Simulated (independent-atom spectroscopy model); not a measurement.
# X-ray reflectivity of Ta / Al / GaAs

Model calculation of the specular X-ray reflectivity by Parratt recursion with Névot-Croce roughness and Henke factors; no beam divergence or background; θ is the grazing angle of incidence, not 2θ. Photon energy 6930.3 eV; layers from the top.

| layer | density (g/cm³) | thickness (nm) | roughness of its top (nm) |
| --- | --- | --- | --- |
| Ta | 14.56 | 12.2 | 0.3 |
| Al | 2.47 | 5.42 | 0.5 |
| GaAs | 5.32 | substrate | 0.43 |

```
θ (°)  log₁₀ R
  0.1    -0.02
 0.15    -0.02
  0.2    -0.03
 0.25    -0.04
  0.3    -0.06
 0.35    -0.07
  0.4    -0.10
 0.45    -0.12
  0.5    -0.17
 0.55    -0.27
  0.6    -0.50
 0.65    -1.05
  0.7    -1.78
 0.75    -1.39
  0.8    -1.29
 0.85    -1.41
  0.9    -1.69
 0.95    -2.10
    1    -2.56
 1.05    -2.57
  1.1    -2.29
 1.15    -2.13
  1.2    -2.11
 1.25    -2.23
  1.3    -2.55
 1.35    -3.20
  1.4    -3.62
 1.45    -2.94
  1.5    -2.67
 1.55    -2.63
  1.6    -2.75
 1.65    -3.03
  1.7    -3.45
 1.75    -3.79
  1.8    -3.64
 1.85    -3.45
  1.9    -3.35
 1.95    -3.32
    2    -3.34
 2.05    -3.45
```

The reflectivity stays below one half from 0.6° on. Away from its ends the grid shows 4 minima deeper than 0.02 in log₁₀ R, and log₁₀ R is -3.5 at 2.05°.
